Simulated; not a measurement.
**From formation energies to a reaction energy: MgSb7**

All numbers below come from an electronic-structure code, DFT PBE, scalar-relativistic, plane waves, PAW. All cells share a 420 eV cutoff and Γ-centred k meshes spaced at most about 0.3 Å⁻¹ (about 0.25 or finer for metals, 2π included). No spin polarisation.

Formation energies are uncorrected and refer to the elements' standard structures at the same level.

These are static total energies at zero pressure. These runs have no spin–orbit coupling, which can matter for Sb.

A trial structure of MgSb7 (reached from: random cell; relaxed: space group F-43m (No. 216), a = 10.458 Å) has a formation energy of 0.412 eV/atom. It holds Sb–Sb bonds in all directions (shortest 3.02 Å). At its composition the lowest mixture among the elements and 8 reference phases computed alike (others may be missing) consists of these:

```tsv
phase	source	ΔE_f (eV/atom)
Sb (solid)	element	-0.002
Mg3Sb2 (Ia-3)	Materials Project	-0.386
```

The lowest database cell of Sb (-0.002) lies slightly below the reference, hence the non-zero entry.

Problem. Write the balanced decomposition and find its energy per atom, per formula unit and per mole of formula units.

Solution. Balancing Mg and Sb gives 3 MgSb7 → 19 Sb + Mg3Sb2. The left side holds 24 atoms, and the products take 19/24 (Sb) and 5/24 (Mg3Sb2) of them. The mixture therefore lies at 19/24 × (-0.002) + 5/24 × (-0.386) = -0.082 eV/atom. The reaction energy is -0.082 − (0.412) = -0.494 eV/atom. Times 8 atoms that is -3.952 eV per MgSb7, and times 96.485 it is -381 kJ per mole of MgSb7. Decomposition is downhill, so the trial structure is unstable against this mixture.
